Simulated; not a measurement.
ZrSi2 (C49 type, space group Cmcm)

```xyz
6
Lattice="1.8522 -7.3961 0.0000 1.8522 7.3961 0.0000 0.0000 0.0000 3.6789" Properties=species:S:1:pos:R:3 pbc="T T T"
Si     1.8522    -6.6098     2.7592
Si     1.8522     6.6098     0.9197
Si     1.8522     3.7012     2.7592
Si     1.8522    -3.7012     0.9197
Zr     1.8522    -1.5587     2.7592
Zr     1.8522     1.5587     0.9197
```

In each cell atom 1 (Si, nearest neighbour Si at 2.420 Å; its periodic images, 3.7 Å or more away, move with it) moves by s·(0.577, 0.577, 0.577) (along Cartesian [111]), the rest being held.

Calculation: PBE (plane waves to 420 eV, PAW, scalar-relativistic). k mesh 10×10×10 (Γ-centred), Fermi-Dirac smearing 0.05 eV. Energies are smeared free energies. With partly filled bands, energies and forces of such displacements shift with the k mesh and the smearing. Relaxed ZrSi2 has the space group of a phase filed in the COD or a table of measured cells, and wasn't matched to it further. ZrSi2 is run without spin polarisation. ZrSi2 was relaxed with its symmetry unable to fall. ΔE is measured from the undisplaced structure, whose forces vanish on a 13×13×13 mesh; on the mesh used here atom 1 keeps a force of 0.011 eV/Å along −y, so the curve has a small slope at s = 0. The last digit holds for this mesh only.

```json
[
 {"s (Å)": "-0.240", "ΔE (meV/cell)": "300.0"},
 {"s (Å)": "-0.192", "ΔE (meV/cell)": "188.7"},
 {"s (Å)": "-0.144", "ΔE (meV/cell)": "104.4"},
 {"s (Å)": "-0.096", "ΔE (meV/cell)": "45.6"},
 {"s (Å)": "-0.048", "ΔE (meV/cell)": "11.1"},
 {"s (Å)": "0.000", "ΔE (meV/cell)": "0.0"},
 {"s (Å)": "0.048", "ΔE (meV/cell)": "11.6"},
 {"s (Å)": "0.096", "ΔE (meV/cell)": "45.6"},
 {"s (Å)": "0.144", "ΔE (meV/cell)": "102.1"},
 {"s (Å)": "0.192", "ΔE (meV/cell)": "181.5"},
 {"s (Å)": "0.240", "ΔE (meV/cell)": "withheld"}
]
```

**Question.** Fit a polynomial form (powers 2, 3, 4) to the given rows and predict ΔE at s = 0.240.

**Answer.** Least squares on the 10 given rows: ΔE = (4911)·s² + (-492.6)·s³ + (3080)·s⁴, in meV/cell with s in Å; root-mean-square residual 0.29 meV/cell. At 0.240 the fit gives 286.3 meV/cell; the calculation gives 284.4 meV/cell, so the extrapolation is off by 1.9 (+0.7 %). The form has no linear term for the small slope that the k mesh leaves at s = 0, which matters for a miss this small. The quadratic term alone would give 282.9 meV/cell.

(For displaced atoms, the force is minus the slope of the energy, and its curvature is a force constant, which sets phonon frequencies.)
